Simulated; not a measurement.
LiHS:
```
LiHS
1.0
    0.00000     2.78642    -2.77066
    0.00000     2.78642     2.77066
    6.10860     0.00000     0.00000
Li S H
2 2 2
Direct
  0.49980   0.50020   0.50000
  0.49980   0.50020   0.00000
  0.52848   0.99800   0.75000
  0.00200   0.47152   0.25000
  0.00539   0.12946   0.25000
  0.87054   0.99461   0.75000
```

Relaxed with r²SCAN.

**Question.** Give charges and volumes of the independent atoms from Bader basins, r²SCAN in a plane-wave PAW code.

**Answer.** 

```tsv
atom	Bader charge (e)	Bader volume (Å³)
Li1	+0.89	3.8
S3	-0.85	36.3
H5	-0.04	7.1
```

Space group Ama2. The workflow started from an entry of the Crystallography Open Database (COD), which files this formula under 3 space groups. Its standing as an ambient phase is unchecked. Symmetry was held in the r²SCAN relaxation. At this level the phase is mechanically unstable.

Potentials: the later of the program's two PAW sets.
